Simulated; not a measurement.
**Calculated field gradients at the nuclei for LiTiV3O10**

The cell is a Materials Project structure (computed, not necessarily an observed phase).

Space group C2 (No. 5); a = 9.3265, b = 9.4451, c = 4.6527 Å, β = 92.08°.

```csv
site,Wyckoff,site symmetry,x,y,z
Li,2a,2,0.5000,0.4998,0.0000
Ti,2b,2,0.5000,0.7500,0.5000
V3,2b,2,0.5000,0.2508,0.5000
V4,4c,1,0.7499,0.0001,0.3788
O6,4c,1,0.3886,0.1457,0.7017
O7,4c,1,0.7651,0.0001,0.7305
O9,4c,1,0.3985,0.3616,0.2693
O11,4c,1,0.3934,0.6293,0.2674
O13,4c,1,0.3823,0.8629,0.7078
```

One atom of each set is listed; the run and its k-mesh use a cell of 15 atoms with edges of 6.64, 6.64, 4.65 Å.

Level of theory: DFT, PBE, plane waves and PAW, scalar-relativistic, 420 eV cutoff, Γ-centred 4×4×5 k-points, Fermi–Dirac smearing 0.02 eV.

V_zz is the principal component of the electric field gradient with the largest magnitude, η = (V_xx − V_yy)/V_zz and C_Q = eQV_zz/h.

⁶Li: I = 1, Q = -0.8080 mb; ⁴⁹Ti: I = 7/2, Q = 247.0 mb; 51V: I = 7/2, Q = -52.00 mb; ¹⁷O: I = 5/2, Q = -25.58 mb. Q values from Pyykkö, Mol. Phys. 116, 1328 (2018).

```json
{"site": "Li", "atoms": "1", "first shell": "4 O at 2.03–2.06 Å; also 2 O at 2.48 Å", "V_xx, V_yy, V_zz (10²¹ V/m²)": "-0.094, -0.13, 0.22", "η": "0.15", "C_Q (MHz)": "-0.004"}
{"site": "Ti", "atoms": "1", "first shell": "4 O at 1.83–1.84 Å", "V_xx, V_yy, V_zz (10²¹ V/m²)": "-0.21, -2.68, 2.89", "η": "0.85", "C_Q (MHz)": "17.3"}
{"site": "V3", "atoms": "1", "first shell": "4 O at 1.74–1.75 Å", "V_xx, V_yy, V_zz (10²¹ V/m²)": "-0.59, -2.45, 3.04", "η": "0.61", "C_Q (MHz)": "-3.82"}
{"site": "V4", "atoms": "2", "first shell": "5 O at 1.64–1.99 Å", "V_xx, V_yy, V_zz (10²¹ V/m²)": "2.31, 3.15, -5.46", "η": "0.15", "C_Q (MHz)": "6.86"}
{"site": "O6", "atoms": "2", "first shell": "2 V at 1.74–1.91 Å, angle 136°", "V_xx, V_yy, V_zz (10²¹ V/m²)": "-1.21, -2.86, 4.07", "η": "0.40", "C_Q (MHz)": "-2.52"}
{"site": "O7", "atoms": "2", "first shell": "1 V at 1.64 Å; also 1 Li at 2.48 Å", "V_xx, V_yy, V_zz (10²¹ V/m²)": "-0.55, -1.33, 1.87", "η": "0.42", "C_Q (MHz)": "-1.16"}
{"site": "O9", "atoms": "2", "first shell": "2 V at 1.75–1.99 Å, 1 Li at 2.06 Å", "V_xx, V_yy, V_zz (10²¹ V/m²)": "-0.53, -3.84, 4.38", "η": "0.76", "C_Q (MHz)": "-2.71"}
{"site": "O11", "atoms": "2", "first shell": "1 Ti at 1.84 Å, 1 V at 1.90 Å, 1 Li at 2.03 Å", "V_xx, V_yy, V_zz (10²¹ V/m²)": "-1.52, -2.28, 3.80", "η": "0.20", "C_Q (MHz)": "-2.35"}
{"site": "O13", "atoms": "2", "first shell": "1 V at 1.82 Å, 1 Ti at 1.83 Å, angle 135°", "V_xx, V_yy, V_zz (10²¹ V/m²)": "-0.17, -2.85, 3.02", "η": "0.89", "C_Q (MHz)": "-1.87"}
```

At O6 V_zz runs parallel to the line that joins its two neighbours (within 6°).

At this cell the principal stresses reach 5 GPa in size with PBE, which can matter for small gradients. The largest force is 1.5 eV/Å, so the atoms aren't at the calculated equilibrium and relaxing them would move these values. With these PAW files V_zz is typically within 2 to 3 % of all-electron values, but misses above 10 % occur on Li.

Hardware: 1 thread of Arm Neoverse V2 (aarch64; 8 cores open to the job, memory cap 2.5 GiB, no GPU), a shared host with a load of 0.8 a core. Wall time 67 s, CPU time 67 s, peak memory 0.61 GiB.
